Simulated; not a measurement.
Screening note. In a very short channel light carriers are fast but leak by tunnelling from source to drain; heavy ones do the reverse.

monolayer MoS2 (P-6m2) serves as the reference. Channel length 7 nm, a square barrier of 0.4 eV, transport along x; k_BT = 0.02585 eV.

Where the numbers come from: gap, electron mass along x, electron mass along y, hole mass along x: r²SCAN, full bands of the free sheet, 300 K. The masses are conductivity masses, averaged over all thermally filled states and valleys; using them for injection and tunnelling is a one-band parabolic estimate. Band-transport values of all rows: cell and atoms relaxed with r2SCAN.

The SnSe sheet is a hypothetical square, litharge-type form, not the puckered orthorhombic layer of ordinary SnSe. Runs started from generated or typed cells of the structure named: monolayer MoS2 (P-6m2); monolayer SnSe (P4/nmm); monolayer Sb (P-3m1); monolayer WSe2 (P-6m2). Spin–orbit coupling is left out unless named; no shift is given for monolayer MoS2 (P-6m2), monolayer SnSe (P4/nmm), monolayer Sb (P-3m1), monolayer WSe2 (P-6m2).

```csv
crystal,E_g (eV),electron mass along x (mₑ),electron mass along y (mₑ),hole mass along x (mₑ)
"monolayer MoS2 (P-6m2), reference",1.68,0.46,0.46,2.0
monolayer SnSe (P4/nmm),1.19,1.5,1.5,0.52
monolayer Sb (P-3m1),1.58,0.23,0.23,0.26
monolayer WSe2 (P-6m2),1.64,0.35,0.35,0.47
```

Definitions used: v = √(2k_BT/πm) = 0.538×10⁷ cm/s/√m; attenuation = 0.8686 × 5.123 nm⁻¹ × √(mφ) × L; anisotropy = m_y/m_x (over 1 adds states across the channel).

Q: Work out injection velocity, tunnelling attenuation and mass anisotropy for monolayer WSe2 (P-6m2).

A: 
1. v = 0.538/√0.35 = 0.91 × 10⁷ cm/s
2. tunnelling attenuation: 0.8686 × 5.123 × √(0.35 × 0.4) × 7 = 11.7 decades
3. mass anisotropy: 0.35/0.35 = 1.00

Q: Which order results for injection velocity (highest first)?

A: The same steps for every row:

```csv
crystal,injection velocity (10⁷ cm/s),tunnelling attenuation (decades),mass anisotropy
"monolayer MoS2 (P-6m2), reference",0.79,13.4,1.00
monolayer SnSe (P4/nmm),0.44,24.1,1.00
monolayer Sb (P-3m1),1.12,9.4,1.00
monolayer WSe2 (P-6m2),0.91,11.7,1.00
```

Ranking by injection velocity, highest first: monolayer Sb (P-3m1) (1.12 ± 0.067), monolayer WSe2 (P-6m2) (0.91 ± 0.055), monolayer MoS2 (P-6m2) (0.79 ± 0.048), monolayer SnSe (P4/nmm) (0.44 ± 0.026). The ± follows from allowances picked for this note (electron mass along x 12 %), carried to first order and added in quadrature; ≈ joins neighbours closer than their two ± added in quadrature. 2 of the 3 others clearly beat the reference on this figure.

Gaps of free sheets are far larger in many-body theory, and substrates screen them again. The mass anisotropy of 1.00 follows from the hexagonal or square symmetry of the averaged masses; single valleys can still be anisotropic. In SnSe the density of states peaks at the conduction band edge, so the band is not parabolic there and its velocity and attenuation are only nominal. Spin–orbit coupling, left out here, raises the valence band at K in MoS2 and would make its holes lighter than listed. Contacts, which limit most such devices, are not treated. Rows are free-standing perfect sheets; whether each has been made was not checked. The rows are a sample and no shortlist: familiar crystals first, some related and some not, whatever their agreement with measurement; tables with many equal figures were not kept. Limits of the draw: gap over 0.4 eV, mass under 3 mₑ. As a rule kept out of such tables: 4f compounds, open-shell compounds run without a Hubbard term, cells found unstable in the tests at hand, cells close to a higher symmetry, and runs set to a pressure or over 12 % in volume from the crystal's fullest run.
